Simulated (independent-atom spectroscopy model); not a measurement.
Calculated thin-foil intensities (RBEB ionisation, xraylib yields and rates) for an ideal detector. Only a fixed set of main lines is modelled (Kα, Kβ; from Sc Lℓ, Lη, Lα, Lβ1-4,6,15, Lγ1-3; from Gd Mα and Mβ, which are rough), and Siegbahn partners within 80 eV are merged at their weighted mean. Lines under 0.5 % are left out. Conditions: 120 keV beam, spectrum up to 20 keV.

Q: Every element of the compound shows at least one peak. Which elements are present, and in what ratio?

| energy (keV) | relative intensity |
| --- | --- |
| 1.979 | 64.4 |
| 2.052 | 24.9 |
| 2.307 | 100.0 |
| 2.464 | 6.2 |
| 8.041 | 1.8 |
| 9.167 | 36.4 |
| 10.510 | 2.3 |
| 10.708 | 13.5 |
| 10.868 | 2.7 |
| 10.919 | 6.7 |
| 12.513 | 2.6 |
| 12.841 | 0.57 |
| 12.924 | 0.73 |

In this model the signal per atom, relative to the largest, is 1.00 for the peak at 1.979, 0.582 for the peak at 2.307.

A: Ir₃S₈. Assignments: 1.979 Ir Mα1,2, 2.052 Ir Mβ, 2.307 S Kα1,2, 2.464 S Kβ1,3, 8.041 Ir Lℓ, 9.167 Ir Lα1,2, 10.510 Ir Lβ4, 10.708 Ir Lβ1, 10.868 Ir Lβ3, 10.919 Ir Lβ2,15, 12.513 Ir Lγ1, 12.841 Ir Lγ2, 12.924 Ir Lγ3. Intensity over signal per atom gives Ir 64.4/1.00 ≈ 64, S 100.0/0.582 ≈ 170, in the ratio 3 : 8.
